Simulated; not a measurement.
A starting guess for BeS:

```
CELL_PARAMETERS angstrom
      3.30608     0.00000     0.00000
     -1.65304     2.86315     0.00000
      0.00000     0.00000     4.60786
ATOMIC_POSITIONS crystal
  Be 0.00000 0.00000 0.00000
  Be 0.00000 0.00000 0.50000
  S  0.33333 0.66667 0.25000
  S  0.66667 0.33333 0.75000
```

### Question
What pressure does DFT-PBEsol with PAW potentials find here?

### Answer
14.3 GPa.

### Question
Cell and atoms are relaxed under the start's symmetry. What changes?

### Answer
The volume grows by 10.6 % and the energy changes by -130 meV/atom; space group P6_3/mmc. Structure at the end of this first relaxation, on a coarse k-mesh:
```
CELL_PARAMETERS angstrom
      3.27153     0.00000     0.00000
     -1.63576     2.83323     0.00000
      0.00000     0.00000     5.20645
ATOMIC_POSITIONS crystal
  Be 0.00000 0.00000 0.00000
  Be 0.00000 0.00000 0.50000
  S  0.33333 0.66667 0.25000
  S  0.66667 0.33333 0.75000
```

A made-up cell: these elements were put on the sites of a structure type; neither database checked (COD, Materials Project) lists it. COD files the formula under space group No. 216, so this cell is another polymorph or a model. Whether it is the stable phase at ambient conditions was not checked. The cell was relaxed with PBEsol under the symmetry of its start; its stability against distortions is not shown here.

Potentials: the later of the program's two PAW sets.
